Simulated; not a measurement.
Given:

ZrSiS (space group P4/nmm)

```xyz
6
Lattice="3.4980 0.0000 0.0000 0.0000 3.4980 0.0000 0.0000 0.0000 7.9728" Properties=species:S:1:pos:R:3 pbc="T T T"
Zr     0.0000     1.7490     5.8090
Zr     1.7490     0.0000     2.1638
Si     0.0000     0.0000     0.0000
Si     1.7490     1.7490     0.0000
S      1.7490     0.0000     4.9454
S      0.0000     1.7490     3.0274
```

A phonon eigenvector at Γ is frozen into this cell: atom i moves by Q times the vector below, so Q is the largest atomic displacement, in Å. The cell is held. It is one choice among 2 degenerate patterns.

| atom | x | y | z |
|---|---|---|---|
| Zr1 | 0.000 | 0.428 | 0.000 |
| Zr2 | 0.000 | 0.428 | 0.000 |
| Si3 | 0.000 | -0.248 | 0.000 |
| Si4 | 0.000 | -0.248 | 0.000 |
| S5 | 0.000 | -1.000 | 0.000 |
| S6 | 0.000 | -1.000 | 0.000 |

These are LDA (plane waves to 420 eV, PAW, scalar-relativistic) values and carry that method's errors. k mesh 13×13×6 (Γ-centred), Fermi-Dirac smearing 0.05 eV. E stands for the smeared free energy. With partly filled bands, energies and forces of such displacements shift with the k mesh and the smearing. ZrSiS is run without spin polarisation. ZrSiS was relaxed with its symmetry unable to fall. ΔE is measured from the undisplaced structure.

The scan covers Q from -0.180 to 0.180 Å in 13 points.

Task: Which space group does the distorted structure have?

Result: Pmn2_1 (No. 31), lowered from P4/nmm.

Task: Is this a single well or a double well?

Result: A single well with its minimum at or next to zero displacement.

Task: Is the energy the same for equal positive and negative displacements?

Result: Even: the same for both signs.

Task: What is the energy change at Q = 0.180 Å?

Result: 541 meV/cell.

Task: What harmonic wavenumber does the curvature at Q = 0 give?

Result: 296 cm⁻¹.

(A displaced cell: forces are minus the slopes of the energy, force constants its curvatures, and phonons follow from these.)
